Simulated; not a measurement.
**Property card for BAs**

BAs:
```xyz
2
Lattice="3.1543 0.0000 0.0000 -1.5771 2.7317 0.0000 0.0000 0.0000 2.8787" Properties=species:S:1:pos:R:3 pbc="T T T"
B      0.0000     0.0000     0.0000
As     1.5771     0.9106     1.4393
```

Space group P-6m2 (No. 187); conventional cell a = 3.154 Å, b = 3.154 Å, c = 2.879 Å, α = 90.00°, β = 90.00°, γ = 120.00°.

Method: plane-wave PAW PBEsol. Geometry: relaxed at this level of theory. Other levels are named where they apply.

### Cell and energy

```yaml
volume_per_atom: 12.40 Å³
density: 5.74 g/cm³
Formation energy from the elements (no fitted shifts): 1.03 eV/atom
```

### Electronic structure

```yaml
electronic_character: metallic (no gap)
Density of states at the Fermi level: 0.35 states/eV per atom (mean over ±0.08 eV)
Gap with spin–orbit coupling: none (metallic)
```

### Mechanics

```yaml
Bulk modulus (Birch–Murnaghan fit): 125 GPa
Pressure derivative B′: 4.0
Elastic constants (relaxed ions, GPa): C11 = 233, C12 = 36.7, C13 = 80.2, C33 = 303, C44 = 14.6
mechanical_stability: stable (all eigenvalues of C positive)
hill_bulk_and_shear_moduli: 127 and 46.6 GPa
Young's modulus: 125 GPa
Poisson's ratio: 0.34
debye_temperature_from_the_elastic_constants: 411 K
```

### Phonons

```yaml
highest_zone_centre_frequency: 317 cm^-1
zone_centre_stability: unstable, softest mode 282i cm⁻¹
```

The cell is a constructed one: a structure type filled with these elements; neither database checked (COD, Materials Project) lists it. It is not the phase usual at ambient conditions (space group No. 216). Symmetry was held in the PBEsol relaxation. As this level gives no gap, shear constants depend on the k-mesh and smearing (Fermi–Dirac, 0.1 eV here). As this level gives no gap, phonon frequencies hold no LO–TO term and depend on the k-mesh and smearing (Fermi–Dirac, 0.1 eV here). On the denser mesh and wider smearing of the elastic run this cell carries a stress of 0.6 GPa. The references are the lowest solids computed at this level, not always the standard phases. Scalar-relativistic: spin–orbit coupling is off unless named, which matters more the heavier the elements.

Potentials: the earlier of the program's two PAW sets. The files were generated under PBE; for other functionals the program regenerates the frozen cores, and for LDA and PBEsol the local potential too.
